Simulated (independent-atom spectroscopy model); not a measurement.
# X-ray reflectivity of CoSi₂ / Ta / Si

Calculated: specular X-ray reflectivity by Parratt recursion with Névot-Croce roughness and Henke factors; no beam divergence or background; θ is the grazing angle of incidence, not 2θ. Photon energy 8047.8 eV; layers from the top.

| layer | density (g/cm³) | thickness (nm) | roughness of its top (nm) |
| --- | --- | --- | --- |
| CoSi₂ | 4.38 | 9.74 | 0.56 |
| Ta | 14.17 | 13.7 | 0.17 |
| Si | 2.33 | substrate | 0.71 |

(θ (°), log₁₀ R): (0.090, -0.02), (0.130, -0.03), (0.170, -0.05), (0.210, -0.06), (0.250, -0.09), (0.290, -0.12), (0.330, -0.19), (0.370, -0.31), (0.410, -0.45), (0.450, -0.44), (0.490, -0.50), (0.530, -0.90), (0.570, -1.71), (0.610, -1.38), (0.650, -1.39), (0.690, -1.74), (0.730, -2.21), (0.770, -2.63), (0.810, -3.76), (0.850, -2.68), (0.890, -2.15), (0.930, -2.04), (0.970, -2.21), (1.010, -2.66), (1.050, -3.49), (1.090, -3.44), (1.130, -3.20), (1.170, -3.16), (1.210, -3.06), (1.250, -2.97), (1.290, -3.04), (1.330, -3.30), (1.370, -3.58), (1.410, -3.46), (1.450, -3.29), (1.490, -3.30), (1.530, -3.47), (1.570, -3.75), (1.610, -4.06), (1.650, -4.30), (1.690, -4.32), (1.730, -4.05), (1.770, -3.80), (1.810, -3.70), (1.850, -3.74), (1.890, -3.90), (1.930, -4.15), (1.970, -4.40), (2.010, -4.51), (2.050, -4.48)

The reflectivity stays below one half from 0.37° on. Away from its ends the grid shows 6 minima deeper than 0.02 in log₁₀ R, and log₁₀ R is -4.5 at 2.05°.
